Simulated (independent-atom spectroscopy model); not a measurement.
Co₂₁Sn₂B₆: ion backscattering

Material: Co₂₁Sn₂B₆, density 8.651 g/cm³ (from a DFT-relaxed cell). Calculated for a thin film: kinematic factor at the mean atomic weight, Rutherford cross section in the laboratory frame with L'Ecuyer screening, area = atoms × cross section. Energy loss, isotope splitting and nuclear resonances are left out, resolution is ideal, and atoms about as light as the ion give no peak.

Input settings:

```yaml
task: "rbs"
elements: ["Co", "Sn", "B"]
counts: [21, 2, 6]
density: 8.651   # g/cm^3
ion: "He"
ion_energy: 2.0   # MeV
scattering_angle: 150   # deg
```

Conditions: 2 MeV ⁴He ions, scattering angle 150°.

```
energy (keV)  assignment  relative intensity  kinematic factor  cross section (b/sr)
         467           B                0.77            0.2334                0.0287
        1552          Co               100.0            0.7758                  1.07
        1763          Sn                32.7            0.8817                  3.68
```

Task: How do the shares of the listed intensity compare with the atomic fractions?

Result: Co: 74.9 % of the intensity, 72.4 % of the atoms; Sn: 24.5 % of the intensity, 6.9 % of the atoms; B: 0.6 % of the intensity, 20.7 % of the atoms. The Rutherford cross section grows roughly as Z².
